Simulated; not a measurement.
## Hf4Br and its competing phases

These are results of DFT PBE, scalar-relativistic, plane waves, PAW, not measurements. Settings: cutoff 420 eV, Γ-centred meshes spaced at most about 0.3 Å⁻¹, and about 0.25 Å⁻¹ or finer for metals (2π included), Gaussian smearing. No spin polarisation.

Formation energies are uncorrected and refer to the elements' standard structures at the same level. The references include crystalline Br.

Temperature and zero-point effects are left out. No dispersion correction is applied, so the spacing and binding between layers, chains or molecules are poorly described (HfBr4 Pa-3). Spin–orbit coupling, which can matter for Hf, is left out. A magnetic state wasn't ruled out in cells without spin, among them Hf4Br Im-3m. The reference form of Br is held partly by dispersion forces, which this level lacks.

The competitors are the elements and 2 reference phases of this chemical system (from databases or known types: HfBr3, HfBr4), relaxed at the same level; other known phases may be missing.

The candidate was reached from: H4C type (I-43m), changed on relaxing.

```yaml
crystal:
  lattice:
    - [-3.11708, 3.11708, 3.11708]
    - [3.11708, -3.11708, 3.11708]
    - [3.11708, 3.11708, -3.11708]
  atoms:
    - { symbol: Hf, position: [0.00000, 0.00000, 0.50000] }
    - { symbol: Hf, position: [0.50000, 0.00000, 0.00000] }
    - { symbol: Hf, position: [0.00000, 0.50000, 0.00000] }
    - { symbol: Hf, position: [0.50000, 0.50000, 0.50000] }
    - { symbol: Br, position: [0.00000, 0.00000, 0.00000] }
```

The lowest competing mixture at this composition:

```csv
phase,space group,source,share of atoms,ΔE_f (eV/atom)
Hf,-,element,0.7500,-0.0012
HfBr4,Pa-3 (No. 205),Materials Project,0.2500,-1.379
```

The lowest database cell of Hf (-0.0012) lies slightly below the reference, hence the non-zero entry.

Q: What are the hull's energy here, the candidate's formation energy and its margin?

A: The hull lies at -0.346 eV/atom, the weighted sum of the last column. The candidate has 0.784 eV/atom, which is 1.13 eV/atom above it. The candidate matches no cell in the subsets of the Crystallography Open Database and the Materials Project at hand. The margin is far too high for a likely synthesis.
